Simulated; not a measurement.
hypothetical SnO$_{2}$ (space group P4_2/nmc)

```xyz
6
Lattice="3.5927 0.0000 0.0000 0.0000 3.5927 0.0000 0.0000 0.0000 5.5323" Properties=species:S:1:pos:R:3 pbc="T T T"
Sn     0.0000     0.0000     0.0000
Sn     1.7964     1.7964     2.7662
O      0.0000     1.7964     0.9782
O      0.0000     1.7964     3.7444
O      1.7964     0.0000     1.7879
O      1.7964     0.0000     4.5541
```

The slice is a (001) plane (indices of the conventional cell) through the point (0.000, 0.500, 0.677) (fractional), spanned by u = [100] and v = [010] in vectors of this cell: u (3.59 Å) and v (3.59 Å, at 90° to u). It covers one period; positions are fractions (u, v).

The numbers are results of PBE (plane waves to 420 eV, PAW, scalar-relativistic), not measurements. k mesh 9×9×6. Near the nuclei the fields are pseudised (PAW); where an atom keeps semicore shells as valence, they peak there. SnO2 was placed on the given prototype; in this space group it isn't among the measured cells at hand, so it is a hypothetical phase, unless it forms under other conditions; the measured ambient cells at hand have space group No. 136. SnO2 was relaxed with its symmetry unable to fall.

Problem. Sketch the valence electron density on this plane as a map.

Solution. 
```tsv
v \ u	0.00	0.08	0.17	0.25	0.33	0.42	0.50	0.58	0.67	0.75	0.83	0.92
0.92	0.8	0.6	0.1	-0.3	-0.5	-0.5	-0.4	-0.5	-0.5	-0.3	0.1	0.6
0.83	0.3	0.1	-0.2	-0.5	-0.7	-0.6	-0.6	-0.6	-0.7	-0.5	-0.2	0.1
0.75	-0.3	-0.4	-0.6	-0.8	-0.8	-0.7	-0.6	-0.7	-0.8	-0.8	-0.6	-0.4
0.67	-0.8	-0.9	-1.0	-1.0	-0.7	-0.5	-0.4	-0.5	-0.7	-1.0	-1.0	-0.9
0.58	-1.2	-1.2	-1.2	-0.9	-0.6	-0.3	-0.2	-0.3	-0.6	-0.9	-1.2	-1.2
0.50	-1.3	-1.3	-1.2	-0.9	-0.6	-0.3	-0.1	-0.3	-0.6	-0.9	-1.2	-1.3
0.42	-1.2	-1.2	-1.2	-0.9	-0.6	-0.3	-0.2	-0.3	-0.6	-0.9	-1.2	-1.2
0.33	-0.8	-0.9	-1.0	-1.0	-0.7	-0.5	-0.4	-0.5	-0.7	-1.0	-1.0	-0.9
0.25	-0.3	-0.4	-0.6	-0.8	-0.8	-0.7	-0.6	-0.7	-0.8	-0.8	-0.6	-0.4
0.17	0.3	0.1	-0.2	-0.5	-0.7	-0.6	-0.6	-0.6	-0.7	-0.5	-0.2	0.1
0.08	0.8	0.6	0.1	-0.3	-0.5	-0.5	-0.4	-0.5	-0.5	-0.3	0.1	0.6
0.00	0.9	0.7	0.3	-0.2	-0.5	-0.4	-0.4	-0.4	-0.5	-0.2	0.3	0.7
```

Values: log₁₀ of the valence density in e/Å³. The scale is logarithmic, as a density can span decades between atoms and voids.
